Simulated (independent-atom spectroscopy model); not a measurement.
Simulated: angle-resolved photoelectron peak ratio of a uniform film on a substrate, with effective attenuation lengths from TPP-2M inelastic mean free paths (nominal band gaps) corrected for elastic scattering by the single-scattering albedo, Dirac-Hartree-Slater cross sections, magic-angle geometry in the dipole approximation. Angles are from the surface normal. Film Si (2.11 g/cm³) on SrTiO₃ (5.12 g/cm³), photon energy 1486.7 eV, peaks Si 2s (film) and O 1s (substrate).

Attenuation lengths: 2.83 nm for the film peak in the film, 2.13 nm for the substrate peak in the film and 1.58 nm in the substrate.

Q: The model is R = R∞·[1 − exp(−d/(L_f cos θ))]/exp(−d/(L_s cos θ)), with L_f and L_s the lengths of the film and substrate peaks in the film, and R∞ = 0.5270 the ratio of the two bulk signals. How thick is the film?

| emission angle (°) | film/substrate ratio |
| --- | --- |
| 0 | 0.169 |
| 10 | 0.172 |
| 20 | 0.182 |
| 30 | 0.202 |
| 40 | 0.236 |
| 45 | 0.262 |
| 50 | 0.297 |
| 55 | 0.347 |

A: d = 0.73 nm. At normal emission 1 − exp(−d/L_f) = 0.227 and exp(−d/L_s) = 0.709, which gives R ≈ 0.169.
